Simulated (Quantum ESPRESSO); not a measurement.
## Calculated data, Si$_{2}$Ge$_{4}$BN (made-up cell), InGa$_{3}$P$_{4}$ (made-up cell)

Calculation on a made-up crystal cell, not a measurement: periodic Kohn-Sham density functional theory in plane waves with PseudoDojo standard norm-conserving scalar-relativistic pseudopotentials, each functional with its own files (v0.5 for PBE, v0.4.1 for LDA and PBEsol), no spin polarisation, no spin-orbit coupling, atoms not relaxed, stress positive in tension, energies less a fixed whole-eV offset for each atom's element; levels are Kohn-Sham levels at fractions of this cell's reciprocal vectors, counted from the reference band (half the neutral cell's valence electrons, rounded up) at Gamma; error bars cover cutoff and k-mesh only, not smearing or the files; added strain carries the atoms with the cell, and shear is the tensor component; each bar is the largest change over components, and at least 0.002 eV, 0.002 eV per angstrom or 0.02 GPa; energies are for the whole cell, and the offsets were chosen from early runs and are not element reference energies. Program: Quantum ESPRESSO 7.5.

Common to all runs: lattice type zincblende/diamond; functional pbe; scf tolerance 1e-07 eV; electrons removed 0.

(1) Si$_{2}$Ge$_{4}$BN (made-up cell)

```xyz
8
Lattice="5.7482 0.0000 0.0000 0.0000 5.7482 0.0000 0.0000 0.0000 5.7482" Properties=species:S:1:pos:R:3 Si2Ge4BN
N     -0.0068    -0.0270     0.0349
B     -0.1278     3.0084     2.9251
Si     2.8934    -0.0576     2.9435
Si     2.8459     2.9444    -0.1200
Ge     1.4473     1.3782     1.4043
Ge     1.4508     4.4013     4.3357
Ge     4.3929     1.4493     4.2848
Ge     4.2842     4.2951     1.3789
```

* cutoff: 1143 eV
* fermi dirac smearing: 0.1 eV
* k mesh: 6 x 6 x 6, shifted by half a step
* free energy less offsets: 3.441 eV
* smearing term minus ts: -0.08879 eV
* scf iterations: 12
* pressure: -11.93 GPa
* stress xx: 12.06 GPa
* stress yy: 11.79 GPa
* stress zz: 11.93 GPa
* stress yz: -0.1159 GPa
* stress xz: 0.4667 GPa
* stress xy: 0.5957 GPa
* error bar energy: 0.002 eV
* error bar stress: 0.02 GPa
* error bar force: 0.01225 eV/Å
* error bars from: tighter rerun of a related cell

Atoms:
```csv
atoms element,atom site,atom energy offset (eV)
N,1,-283
B,2,-79
Si,3,-115
Si,4,-115
Ge,5,-2430
Ge,6,-2430
Ge,7,-2430
Ge,8,-2430
```

Forces:
```csv
site,x (eV/Å),y (eV/Å),z (eV/Å)
1,0.2683,0.2621,-0.04921
2,0.3183,-0.1244,0.04002
3,0.3263,0.7288,-0.6431
4,0.2327,-0.7909,0.6469
5,-1.241,0.3001,0.03125
6,-2.433,-0.5822,-0.3271
7,0.9995,0.3798,-0.2735
8,1.53,-0.1733,0.5747
```

(2) InGa$_{3}$P$_{4}$ (made-up cell)

```xyz
8
Lattice="5.6333 0.0270 -0.0096 0.0270 5.7058 0.0182 -0.0096 0.0182 5.6413" Properties=species:S:1:pos:R:3 InGa3P4
Ga     0.0147    -0.0451     0.0515
Ga     0.0167     2.8894     2.8583
Ga     2.9237     0.1641     2.7093
In     2.8854     2.7207     0.0571
P      1.2721     1.4746     1.4035
P      1.3510     4.3130     4.3340
P      4.1628     1.4902     4.2893
P      4.2247     4.3443     1.4986
```

- cutoff: 1088 eV
- fermi dirac smearing: 0.025 eV
- k mesh: 4 x 4 x 4, shifted by half a step
- pressure: withheld
- stress xy: withheld

Atoms:
```csv
atoms element,atom site,atom energy offset (eV)
Ga,1,-2080
Ga,2,-2080
Ga,3,-2080
In,4,-1808
P,5,-189
P,6,-189
P,7,-189
P,8,-189
```

Question: InGa$_{3}$P$_{4}$ (made-up cell) (entry 2): pressure?
Answer: 0.2642 GPa

Question: InGa$_{3}$P$_{4}$ (made-up cell) (entry 2): stress xy?
Answer: 1.659 GPa

Question: Give the table of forces values for InGa$_{3}$P$_{4}$ (made-up cell) (entry 2).
Answer: 
Forces:
```csv
site,x (eV/Å),y (eV/Å),z (eV/Å)
1,-0.5941,0.03003,-0.2204
2,-0.2733,0.3706,0.7372
3,-1.293,-0.3306,0.947
4,-1.47,2.326,0.8884
5,0.01906,-0.9148,1.02
6,0.5705,0.3238,-1.125
7,2.417,-1.862,-2.144
8,0.6243,0.05754,-0.1035
```

Further results for InGa$_{3}$P$_{4}$ (made-up cell) (entry 2):

* free energy less offsets: -2.783 eV
* smearing term minus ts: 0 eV
* scf iterations: 10
* stress xx: -0.6456 GPa
* stress yy: 0.4668 GPa
* stress zz: -0.614 GPa
* stress yz: -2.058 GPa
* stress xz: 2.551 GPa
* error bar energy: 0.009993 eV
* error bar stress: 0.02365 GPa
* error bar force: 0.002 eV/Å
* error bars from: tighter rerun of this cell
